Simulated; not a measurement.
Coordination and 133Cs quadrupole coupling in Cs3CdBrCl4

Cell: a COD entry, relaxed with PBE at fixed cell and then changed (all 8 Br of one site replaced by Cl, ions relaxed).

Space group I4/mcm (No. 140); a = 9.5630, c = 15.8619 Å.

```
site  Wyckoff  site symmetry       x       y       z
 Cs1       4a            422  0.0000  0.0000  0.2500
 Cs3       8h           m.2m  0.1630  0.6630  0.0000
  Cd       4b           -42m  0.5000  0.0000  0.2500
  Br       4c          4/m..  0.0000  0.0000  0.0000
  Cl      16l            ..m  0.1439  0.6439  0.3481
```

One atom of each set is listed; the run and its k-mesh use a cell of 18 atoms with edges of 10.42, 10.42, 10.42 Å.

The numbers come from a DFT calculation (PBE, plane waves and PAW, scalar-relativistic, 420 eV cutoff, Γ-centred 4×4×4 k-points, Fermi–Dirac smearing 0.02 eV).

Q(133Cs) = -3.430 mb.

Question: Rank these Cs sites by |C_Q|, smallest first.
A. Cs1: 2 Br at 3.97 Å, 8 Cl at 3.99 Å
B. Cs3: 6 Cl at 3.55–3.80 Å, 2 Br at 3.58 Å

Answer: A (0.197 MHz, η = 0.00), B (0.528 MHz, η = 0.08).

An axis of threefold or higher order runs through Cs1, so V_zz lies along it and η is zero. Like point charges on the first shell alone (each adding as 1/d³) would give the same order.

Without spin–orbit coupling (the program notes it for Cs) the gradients can shift by some per cent, and by up to a factor of two, as the program warns.

Run time: the run behind this (18 atoms in its input) took 2.4 min of wall time on 2 threads of Arm Neoverse V2, with a peak memory of 1.7 GiB. Launch command: `dft run input.yaml --threads 2 --pin off --max-ram 5120MiB --backend cpu --events-out ev --progress --plain --runs-dir out`. The host was shared, so the time is rough. The program was a development build.
